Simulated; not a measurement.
A starting guess for Ru:

```xyz
2
Lattice="2.7000 0.0000 0.0000 -1.3500 2.3383 0.0000 0.0000 0.0000 4.2768" Properties=species:S:1:pos:R:3 pbc="T T T"
Ru     0.0000     1.5588     3.2076
Ru     1.3500     0.7794     1.0692
```

Problem. What pressure does the unnamed program at the PBE+D3(BJ) level (PAW) find here?

Solution. -1.3 GPa.

Problem. Cell and atoms are relaxed under the start's symmetry. What changes?

Solution. The volume shrinks by 0.4 % and the energy changes by 0 meV/atom; space group P6_3/mmc. Structure at the end of this first relaxation, on a 14×14×8 k-mesh:
```xyz
2
Lattice="2.7000 0.0000 0.0000 -1.3500 2.3383 0.0000 0.0000 0.0000 4.2604" Properties=species:S:1:pos:R:3 pbc="T T T"
Ru     0.0000     1.5589     3.1953
Ru     1.3500     0.7794     1.0651
```

The cell was relaxed with PBE+D3(BJ) under the symmetry of its start. The run is not spin-polarised. The pairwise dispersion correction was not fitted to metals.

Potentials: the later of the program's two PAW sets.
